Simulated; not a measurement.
CoO (nearly rock salt, space group No. 166) under volume change, DFT-r²SCAN with PAW potentials, shape and atoms relaxed at each volume.

```csv
V (Å³/atom),E − E(relaxed) (meV/atom),P (GPa),gap on the k-mesh (eV)
8.604,56.0,22.91,0.63
8.888,23.5,14.02,0.72
9.171,5.6,6.45,0.80
9.455,0.0,0.00,0.87
9.739,5.0,-5.50,0.94
10.022,19.0,-10.19,1.00
10.306,40.7,-14.19,1.06
```

Q: What does a third-order Birch–Murnaghan fit give for V₀, B₀ and B′?

A: V₀ = 9.45 Å³/atom, B₀ = 198 GPa, B′ = 4.3.

Q: How does the gap respond to pressure near equilibrium?

A: dE_g/d ln V ≈ 2.4 eV, so dE_g/dP = −(dE_g/d ln V)/B₀ ≈ -12 meV/GPa (for the gap sampled on this mesh).

Space group R-3m (nearly rock salt). The cell lies within 0.08 Å of space group Fm-3m (rock salt), so the lower symmetry may be a remainder of the relaxation or due to the spin order. Symmetry was held in the r²SCAN relaxation, as lowered by the spin order. Magnetic state: antiferromagnetic, chosen from 4 collinear starts compared on coarse meshes (ties went to the first, and starts can fall back to one state), not a proven ground state. Textbook magnetic order: antiferromagnetic. Other orbital occupations within this spin state were not tried. No Hubbard U is applied.

Potentials: the earlier of the program's two PAW sets. The files were generated under PBE; for other functionals the program regenerates the frozen cores, and for LDA and PBEsol the local potential too.
